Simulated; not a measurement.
Co$_{2}$Si (Pnma), relaxed and computed with several functionals (plane waves, PAW).

| functional | a (Å) | c (Å) | V (Å³/atom) | ΔH_f (eV/atom) | spin order, net moment (μB/atom) |
|---|---|---|---|---|---|
| r²SCAN | 4.853 | 6.964 | 10.43 | -0.32 | ferromagnetic; net 0.51 |
| PBE | 4.881 | 7.040 | 10.63 | -0.44 | ferromagnetic; net 0.19 |
| PBEsol | 4.807 | 6.970 | 10.25 | -0.54 | ferromagnetic; net 0.14 |

Spin orders computed, not proven ground states: Co2Si, Pnma (Co on 4c, Co on 4c, Si on 4c) with r²SCAN ferromagnetic; Co2Si, Pnma (Co on 4c, Co on 4c, Si on 4c) with PBE ferromagnetic; Co2Si, Pnma (Co on 4c, Co on 4c, Si on 4c) with PBEsol ferromagnetic. All cells were relaxed under the symmetry of their starts (and spin orders); stability against distortions was not tested throughout.

Potentials: the earlier of the program's two PAW sets. The files were generated under PBE; for other functionals the program regenerates the frozen cores, and for LDA and PBEsol the local potential too.

The program is a plane-wave DFT code.

Formation energies count from the lowest solids of the elements computed at the same level, not from gases.
